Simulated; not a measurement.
**ThP, one cell by several methods**

```xyz
2
Lattice="0.0000 2.9337 2.9337 2.9337 0.0000 2.9337 2.9337 2.9337 0.0000" Properties=species:S:1:pos:R:3 pbc="T T T"
Th    2.9337    2.9337    2.9337
P     0.0000    0.0000    0.0000
```

Atom numbers follow the list: Th1, P2.

Structure from Materials Project entry mp-931 (possibly hypothetical), not relaxed further.

Methods: DFT, PBEsol, PAW with the program's default frozen-core files, fully relativistic files with spin-orbit coupling; DFT, PBEsol, all-electron LAPW, Dirac equation with spin-orbit coupling.

For PAW: a Γ-centred 11×11×11 k mesh, Fermi–Dirac smearing of 0.08 eV, cutoff 420 eV, no spin polarisation; the PAW files were made with PBE, and the program remakes their frozen cores for this functional. LAPW targets a basis error of 0.5 meV/atom. The runs share mesh, smearing and spin set-up. Plane-wave (PAW) pressures include the program's estimate of the Pulay term.

Stress and pressure are positive in compression.

Levels count from the Fermi level.

PAW results:

| quantity | PAW |
| --- | --- |
| pressure (GPa) | -4.03 |
| highest filled level at X (eV) | -1.287 |
| lowest empty level at X (eV) | 1.917 |
| highest filled level at W (eV) | -1.880 |
| lowest empty level at W (eV) | 0.606 |
| highest filled level at K (eV) | -0.461 |
| lowest empty level at K (eV) | 1.668 |

(1) What does all-electron LAPW give for the same quantities?

Answers

(1) 
```json
{"quantity": "pressure (GPa)", "LAPW": "-3.98"}
{"quantity": "highest filled level at X (eV)", "LAPW": "-1.286"}
{"quantity": "lowest empty level at X (eV)", "LAPW": "1.927"}
{"quantity": "highest filled level at W (eV)", "LAPW": "-1.880"}
{"quantity": "lowest empty level at W (eV)", "LAPW": "0.608"}
{"quantity": "highest filled level at K (eV)", "LAPW": "-0.462"}
{"quantity": "lowest empty level at K (eV)", "LAPW": "1.675"}
```

Of two timed runs behind this (inputs of 2 atoms), the shorter needed 31 s of wall time and the longer 2.7 min, on one thread (processor not recorded). The program was a development build.
